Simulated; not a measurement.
A starting guess for BeS:

```yaml
crystal:
  lattice:
    - [3.39109, 0.00000, 0.00000]
    - [-1.69555, 2.93677, 0.00000]
    - [0.00000, 0.00000, 5.55383]
  atoms:
    - { symbol: Be, position: [0.66667, 0.33333, 0.00000] }
    - { symbol: Be, position: [0.33333, 0.66667, 0.50000] }
    - { symbol: S, position: [0.66667, 0.33333, 0.62520] }
    - { symbol: S, position: [0.33333, 0.66667, 0.12520] }
```

Question: What pressure and largest force component does PBEsol (plane waves, PAW) find here?

Answer: 2.6 GPa and 0.01 eV/Å.

Question: Cell and atoms are relaxed under the start's symmetry. What changes?

Answer: The volume grows by 2.5 % and the energy changes by -3 meV/atom; space group P6_3mc. Structure at the end of this first relaxation, on a coarse k-mesh:
```yaml
crystal:
  lattice:
    - [3.41179, 0.00000, 0.00000]
    - [-1.70590, 2.95470, 0.00000]
    - [0.00000, 0.00000, 5.62489]
  atoms:
    - { symbol: Be, position: [0.66667, 0.33333, 0.99956] }
    - { symbol: Be, position: [0.33333, 0.66667, 0.49956] }
    - { symbol: S, position: [0.66667, 0.33333, 0.62564] }
    - { symbol: S, position: [0.33333, 0.66667, 0.12564] }
```

The cell is a constructed one: a structure type filled with these elements; neither database checked (COD, Materials Project) lists it. COD files the formula under space group No. 216, so this cell is another polymorph or a model. Whether it is the stable phase at ambient conditions was not checked. Symmetry was held in the PBEsol relaxation; its stability against distortions is not shown here.

Potentials: the later of the program's two PAW sets.
